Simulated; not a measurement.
Bi₂VSe₄:
```
CELL_PARAMETERS angstrom
      4.07312     0.00000     0.00000
     -2.03656     3.52742     0.00000
      0.00000     0.00000    46.00000
ATOMIC_POSITIONS crystal
  Se 0.00000 0.00000 0.60865
  Bi 0.66667 0.33333 0.42617
  Se 0.66667 0.33333 0.52842
  Bi 0.33333 0.66667 0.57383
  Se 0.33333 0.66667 0.47158
  V  0.00000 0.00000 0.50000
  Se 0.00000 0.00000 0.39135
```
The run is spin-polarised; directions of the spins, atom by atom: 0 0 0 0 0 ↑ 0.
Free-standing layer in the xy plane with vacuum along z and no interaction between images.

Relaxed with PBE.

All from PBE (plane waves, PAW), unless another level is named. Give the electronic character.

metallic.

And the work function?

4.26 eV.

Space group P-3m1 (MnBi2Te4-type). The layer was typed in or built on a layer type; whether it exists free-standing was not checked. The cell was relaxed with PBE under the symmetry of its start; whether a distortion lowers the energy is not shown. The final state is ferromagnetic, the only order run, not a proven ground state. The cell computed holds one magnetic atom, so no antiferromagnetic order was within reach. No Hubbard U is applied. The compound may be a true metal, but semilocal functionals without U, or a wrong spin order, can also close a gap. Spin–orbit coupling is left out wherever it is not named.

Potentials: the later of the program's two PAW sets.
